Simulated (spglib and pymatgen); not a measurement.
# TaSe$_{2}$ structure problem

A powder of TaSe₂ is hexagonal.

Simulated powder pattern, Cu Kα, λ = 1.54184 Å (kinematic, ideal powder, no thermal factors, no anomalous dispersion; the 18 strongest lines at most, above 1 %, up to 2θ = 90°):

```
2θ (°)  I/Imax (%)
------  ----------
13.19           93
29.69           38
30.45          8.1
32.62           17
35.97          100
40.32          6.0
45.28           55
52.69           31
54.57           16
54.72          9.1
61.66          4.8
63.49          8.8
65.46           18
68.38          7.8
71.95           14
79.41           19
85.98          8.4
88.77           16
```

Problem. Assign Miller indices and find the cell.

Solution. Centring P, a = 3.4741 Å, b = 3.4741 Å, c = 13.4206 Å, α = 90.00°, β = 90.00°, γ = 120.00°. Lines: 13.19° (0002), 29.69° (1 0 -1 0), 30.45° (1 0 -1 1), 32.62° (1 0 -1 2), 35.97° (1 0 -1 3), 40.32° (0006), 45.28° (1 0 -1 5), 52.69° (1 1 -2 0), 54.57° (1 1 -2 2), 54.72° (0008), 61.66° (2 0 -2 0), 63.49° (1 0 -1 8), 65.46° (2 0 -2 3), 68.38° (1 1 -2 6), 71.95° (2 0 -2 5), 79.41° (1 1 -2 8), 85.98° (1 0 -1 11), 88.77° (2 1 -3 3). The structure behind the pattern has space group P6₃/mmc (No. 194); the lines alone need not fix it.

Structure: Materials Project mp-1019276, relaxed with DFT. By spglib and pymatgen, symprec 0.01 Å.
